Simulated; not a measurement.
Co₂N in space group Pnnm (No. 58; Co on 4g, N on 2a) at seven volumes, PBE (plane waves, PAW), shape and atoms relaxed at each. One row is withheld.

```json
[
 {"V (Å³/atom)": "8.339", "P (GPa)": "29.12"},
 {"V (Å³/atom)": "8.614", "P (GPa)": "17.63"},
 {"V (Å³/atom)": "8.888", "P (GPa)": "8.00"},
 {"V (Å³/atom)": "9.163", "P (GPa)": "0.00"},
 {"V (Å³/atom)": "9.438", "P (GPa)": "-6.57"},
 {"V (Å³/atom)": "9.713", "P (GPa)": "-12.11"},
 {"V (Å³/atom)": "9.988", "P (GPa)": "?"}
]
```

Question: Fit the shown pressures and predict the withheld one.

Answer: P = (3/2)B₀(x^(7/2) − x^(5/2))[1 + (3/4)(B′ − 4)(x − 1)] with x = (V₀/V)^(2/3). Least squares on the six rows gives V₀ = 9.164 Å³/atom, B₀ = 242 GPa, B′ = 5.16. At V = 9.988, x = 0.9442 and P = -16.69 GPa. The run itself gave -17.14 GPa.

The workflow started from an entry of the Crystallography Open Database (COD). Its standing as an ambient phase is unchecked. The cell was relaxed with PBE under the symmetry of its start; whether a distortion lowers the energy is not shown. The workflow began spin-polarised and lost its moments.

Potentials: the later of the program's two PAW sets.
